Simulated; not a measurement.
## Relaxing AcSe (PtS-type structure)

The computed numbers are results of PBE, scalar-relativistic (no spin polarisation) in a plane-wave PAW code at 600 eV, Γ-centred 8×8×4 mesh, 0.05 eV Gaussian smearing; PAW files: the program's generated set soft_2.

The cell came from substitution into a structure type; whether the compound takes it is for experiment to say.

Starting cell:

```xyz
4
Lattice="5.3720 0.0000 0.0000 0.0000 5.3720 0.0000 0.0000 0.0000 6.6882" Properties=species:S:1:pos:R:3 pbc="T T T"
Ac    0.0000    2.6860    0.0000
Ac    2.6860    0.0000    3.3441
Se    0.0000    0.0000    1.6720
Se    0.0000    0.0000    5.0161
```

The first steps of the search for zero pressure:

| run | level | k-mesh | kind | V (Å³/atom) | P (GPa) | gap on the mesh (eV) |
| --- | --- | --- | --- | --- | --- | --- |
| 1 | PBE | 4×4×4 | fixed cell | 48.25 | -2.2 | metal |
| 2 | PBE | 4×4×4 | shape and atoms relaxed, volume fixed | 48.25 | -2.9 | metal |

(1) At which volume does PBE reach zero pressure?

Answer:

(1) 43.29 Å³/atom, about 10.3 % under the start.

The steps that followed:

| run | level | k-mesh | kind | V (Å³/atom) | P (GPa) | E − E(final) (meV/atom) | gap on the mesh (eV) |
| --- | --- | --- | --- | --- | --- | --- | --- |
| 3 | PBE | 4×4×4 | shape and atoms relaxed, volume fixed | 47.33 | -2.4 | – | metal |
| 4 | PBE | 4×4×4 | shape and atoms relaxed, volume fixed | 44.96 | -0.9 | – | metal |
| 5 | PBE | 4×4×4 | shape and atoms relaxed, volume fixed | 43.89 | -0.1 | – | metal |
| 6 | PBE | 8×8×4 | shape and atoms relaxed, volume fixed | 43.89 | -0.5 | 1.0 | metal |
| 7 | PBE | 8×8×4 | shape and atoms relaxed, volume fixed | 43.71 | -0.4 | 0.5 | metal |
| 8 | PBE | 8×8×4 | shape and atoms relaxed, volume fixed | 43.29 | 0.0 | 0.0 | metal |

Cell and atoms are those of this level's equilibrium.

The final structure (symmetry read at 0.01 Å). The structure is tetragonal, space group P4_2/mmc (No. 131). Conventional cell: a = 4.663 Å, b = 4.663 Å, c = 7.963 Å, α = 90.00°, β = 90.00°, γ = 90.00°. Ac (site symmetry mmm) has 4 Se at 3.07 Å as nearest neighbours. Se (site symmetry -4m2) has 4 Ac at 3.07 Å as nearest neighbours. (Neighbours are counted to 15 % beyond the shortest distance.)

- At the final geometry the gap, band path included, is zero (metallic).
- The equation of state gives B0 = 35 GPa and B0′ = 3.6.
- Against the elements' standard states, run alike and uncorrected, the formation energy is -1.45 eV/atom.
- The runs in the table took roughly 10 core-minutes.

**Why it comes out so.**

A formal count (Ac³⁺, Se²⁻) leaves 1 electron a formula unit beyond the anions' closed shells. It goes into the bands above the anion p states, which fits the metal found.

These numbers lack spin–orbit coupling.
